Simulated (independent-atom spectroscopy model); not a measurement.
Simulated ion backscattering from a thin film (Rutherford cross sections with L'Ecuyer screening, mean atomic weights, no energy loss or resonances); ideal resolution, and atoms about as light as the ion give no peak. Conditions: 1 MeV ⁴He ions, scattering angle 170°.

Question: Which composition gives this spectrum?

```csv
energy (keV),relative intensity
803,11.7
916,100.0
```

In this model the signal per atom, relative to the largest, is 0.195 for the peak at 803, 1.00 for the peak at 916.

A. Ta₃Ge₄
B. TaGe₂
C. Ta₃Ge
D. Ta₅Ge₃

Answer: D. Assignments: 803 Ge, 916 Ta. Intensity over signal per atom gives Ge 11.7/0.195 ≈ 60, Ta 100.0/1.00 ≈ 100, in the ratio 3 : 5.
